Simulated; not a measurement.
MgO:
```xyz
2
Lattice="0.0000 2.1022 2.1022 2.1022 0.0000 2.1022 2.1022 2.1022 0.0000" Properties=species:S:1:pos:R:3 pbc="T T T"
Mg     0.0000     0.0000     0.0000
O      2.1022     2.1022     2.1022
```

Relaxed with r²SCAN.

Problem. Give the Bader charges and volumes of the independent atoms, from the unnamed program at the r²SCAN level (PAW).

Solution. 

```csv
atom,Bader charge (e),Bader volume (Å³)
Mg1,+1.74,4.5
O2,-1.74,14.1
```

Space group Fm-3m (rock salt). The cell was relaxed with r²SCAN under the symmetry of its start, a made-up orthorhombic cell that turned into rock salt. The volume moved by -16 % from the start of the relaxation.

Potentials: the later of the program's two PAW sets.
